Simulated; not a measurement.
According to HSE06 (plane waves, PAW), SrSnO₃ in the cubic perovskite structure (Pm-3m) relaxes to a = 4.055 Å. Sn has 6 nearest neighbours from 2.03 Å (octahedral); Sr has 12 nearest neighbours from 2.87 Å (cuboctahedral).

It is gapped at this level: 3.21 eV (indirect). The valence maximum lies at R and the conduction minimum at Γ.

The bulk modulus is 167 GPa. Bader charges are Sn +2.63, Sr +1.66, O -1.43 e.

A made-up cell: these elements were put on the sites of a structure type; the Crystallography Open Database files this formula in space group No. 221, but the cells were not matched. Its standing as an ambient phase is unchecked. The HSE06 relaxation kept the symmetry of its start; whether a distortion lowers the energy is not shown. The hybrid was solved on a coarse mesh, the path and, where they were found, the r²SCAN edge points; its band edges are the extreme levels among these. Scalar-relativistic: spin–orbit coupling is off unless named, which matters more the heavier the elements.

Potentials: the later of the program's two PAW sets.
